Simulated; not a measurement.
Input:

Ti2N:
```cif
data_N2Ti4
_chemical_formula_sum 'Ti4 N2'
_space_group_name_H-M_alt 'P42/mnm'
_space_group_IT_number 136
_space_group_name_Hall '-P 4n 2n'
_cell_length_a 4.93491
_cell_length_b 4.93491
_cell_length_c 3.02286
_cell_angle_alpha 90.000
_cell_angle_beta 90.000
_cell_angle_gamma 90.000
loop_
_atom_site_label
_atom_site_type_symbol
_atom_site_symmetry_multiplicity
_atom_site_Wyckoff_symbol
_atom_site_fract_x
_atom_site_fract_y
_atom_site_fract_z
_atom_site_occupancy
Ti1 Ti 4 f 0.29702 0.29702 0.00000 1
N1 N 2 a 0.00000 0.00000 0.00000 1
```

This is the r²SCAN-relaxed structure.

### Question
All from DFT-r²SCAN with PAW potentials, unless another level is named. Predict the electronic character.

### Answer
metallic (no gap).

### Question
And the formation energy from the elements (no fitted shifts)?

### Answer
-1.45 eV/atom.

### Question
Give the density of states at the Fermi level.

### Answer
0.47 states/eV per atom (mean over ±0.08 eV).

Space group P4_2/mnm (anti-rutile). The workflow started from a Materials Project entry (that database holds measured and hypothetical structures alike); the Crystallography Open Database files this formula in space group No. 136, but the cells were not matched. Whether it is the stable phase at ambient conditions was not checked. The cell was relaxed with r²SCAN under the symmetry of its start; whether a distortion lowers the energy is not shown. No spin polarisation was allowed. The references are the lowest solids computed at this level, not always the standard phases (solids in place of the gases).

Potentials: the later of the program's two PAW sets.
